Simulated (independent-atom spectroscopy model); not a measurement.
# Ion backscattering of La₃InNiS₇

Material: La₃InNiS₇, density 4.768 g/cm³ (from a DFT-relaxed cell). Calculated for a thin film: kinematic factor at the mean atomic weight, Rutherford cross section in the laboratory frame with L'Ecuyer screening, area = atoms × cross section. Energy loss, isotope splitting and nuclear resonances are left out, resolution is ideal, and atoms about as light as the ion give no peak.

Conditions: 2 MeV ⁴He ions, scattering angle 170°.

| energy (keV) | assignment | relative intensity | kinematic factor | cross section (b/sr) |
| --- | --- | --- | --- | --- |
| 1215 | S | 18.0 | 0.6076 | 0.326 |
| 1525 | Ni | 8.0 | 0.7625 | 1.02 |
| 1741 | In | 24.7 | 0.8707 | 3.12 |
| 1784 | La | 100.0 | 0.8919 | 4.22 |

Problem. How do the shares of the listed intensity compare with the atomic fractions?

Solution. La: 66.4 % of the intensity, 25.0 % of the atoms; In: 16.4 % of the intensity, 8.3 % of the atoms; S: 12.0 % of the intensity, 58.3 % of the atoms; Ni: 5.3 % of the intensity, 8.3 % of the atoms. The Rutherford cross section grows roughly as Z².
